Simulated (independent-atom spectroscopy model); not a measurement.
Angle-resolved photoemission from 0.32 nm La₂O₃ on SiC

Calculated: angle-resolved photoelectron peak ratio of a uniform film on a substrate, with effective attenuation lengths from TPP-2M inelastic mean free paths (nominal band gaps) corrected for elastic scattering by the single-scattering albedo, Dirac-Hartree-Slater cross sections, magic-angle geometry in the dipole approximation. Angles are from the surface normal. Film La₂O₃ (5.9 g/cm³) on SiC (3.21 g/cm³), photon energy 1486.7 eV, peaks La 3d5/2 (film) and C 1s (substrate).

Attenuation lengths: 1.15 nm for the film peak in the film, 1.88 nm for the substrate peak in the film and 2.32 nm in the substrate.

The ratio is R = R∞·[1 − exp(−d/(L_f cos θ))]/exp(−d/(L_s cos θ)), with L_f and L_s the first two lengths and R∞ = 6.194 the ratio of the bulk signals, which holds the third.

```csv
emission angle (°),film/substrate ratio
0,1.79
10,1.82
20,1.91
30,2.08
40,2.36
45,2.57
50,2.84
55,3.21
```
